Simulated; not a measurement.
Ag₂Pt:
```xyz
3
Lattice="4.6373 0.0000 0.0000 -2.3187 4.0161 0.0000 0.0000 0.0000 26.0000" Properties=species:S:1:pos:R:3 pbc="T T F"
Ag     0.0000     2.6774    13.0000
Ag     2.3187     1.3387    13.0000
Pt     0.0000     0.0000    13.0000
```
The layer is periodic in x and y and isolated along z.

Relaxed with r²SCAN+D4.

**Question.** All from the unnamed program at the r²SCAN+D4 level (PAW), unless another level is named. Give the electronic character.

**Answer.** metallic.

**Question.** Predict the gap with spin–orbit coupling.

**Answer.** none.

**Question.** Next, the work function?

**Answer.** 5.91 eV.

Space group P6/mmm. The layer was typed in or built on a layer type; whether it exists free-standing was not checked. It is flat by the symmetry kept. Symmetry was held in the r²SCAN+D4 relaxation; whether a distortion lowers the energy is not shown. The run is not spin-polarised. The pairwise dispersion correction was not fitted to metals. Scalar-relativistic: spin–orbit coupling is off unless named, which matters more the heavier the elements.

Potentials: the later of the program's two PAW sets.
